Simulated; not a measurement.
With r²SCAN (plane waves, PAW), LiNbO$_{3}$ in the trigonal phase (R-3c; Li on 6a, Nb on 6b, O on 18e) relaxes to a = 5.184 Å, c = 13.689 Å. Li has 3 nearest neighbours from 1.96 Å (trigonal planar); Nb has 6 nearest neighbours from 1.98 Å (octahedral). Against the elements it lies at -2.74 eV/atom, with no fitted shifts.

The Kohn–Sham gap is 2.98 eV (indirect). The screened hybrid HSE06 puts the gap at 3.94 eV. Gap from r²SCAN with spin–orbit coupling: 2.98 eV. The electron mass is 0.34, 0.56, 6.8 mₑ (principal values). The hole mass is 1.4, 2.0, 2.1 mₑ (principal values).

An equation-of-state fit gives a bulk modulus of 158 GPa. The relaxed-ion elastic constants in GPa are C11 = 294, C12 = 72.7, C13 = 104, C14 = -32.7, C33 = 283, C44 = 113. The elastic constants imply a Debye temperature near 707 K. Perturbation theory gives ε∞ = 5.54 (xx = yy), 6.11 (zz). Born charges are Li +1.12, Nb +8.49, O -3.20 e. Without the LO–TO term the highest mode at Γ lies at 883 cm^-1. Bader charges are Li +0.91, Nb +2.92, O -1.28 e.

The first step of the workflow began from a Materials Project structure, measured or hypothetical; the Crystallography Open Database files this formula in space group No. 167, but the cells were not matched. It is not the phase usual at ambient conditions (space group No. 161). The cell was relaxed with r²SCAN under the symmetry of its start. At this level the phase is dynamically unstable (imaginary phonons). No spin polarisation was allowed. The references are the lowest solids computed at this level, not always the standard phases (solids in place of the gases). Spin–orbit coupling is left out wherever it is not named.

Potentials: the earlier of the program's two PAW sets. The files were generated under PBE; for other functionals the program regenerates the frozen cores, and for LDA and PBEsol the local potential too.
